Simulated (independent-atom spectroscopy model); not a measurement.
## CeNi₂B₂C: microprobe k-ratios

Material: CeNi₂B₂C, density 7.201 g/cm³ (from a DFT-relaxed cell). Simulated microprobe data: single-scattering Monte Carlo (8000 tracks, Dirac elastic cross sections, Joy-Luo stopping), k-ratios against notional pure-element standards, absorption on the way out, no fluorescence or Coster-Kronig feeding. H to Be give no line. Absorption of lines under 1 keV comes from tables that are poor there, so their k-ratios are uncertain by tens of per cent; lines near an edge of the matrix are ill-defined too.

Beam 15 keV at normal incidence, take-off angle 52.5°.

```
 line  mass share (%)  k-ratio  k / mass fraction  escaping fraction  mean depth (nm)
Ce Lα            48.1    0.420               0.87               0.96              190
Ni Kα            40.3    0.420               1.04               0.97              160
 B Kα             7.4   0.0338               0.46               0.12              270
 C Kα             4.1   0.0171               0.41               0.16              270
```

Run: 0.83 s of CPU time on 1 thread of Intel(R) Xeon(R) Processor @ 2.60GHz (shared host), peak memory 0.87 GiB. The time includes the standards where they had not yet been cached.
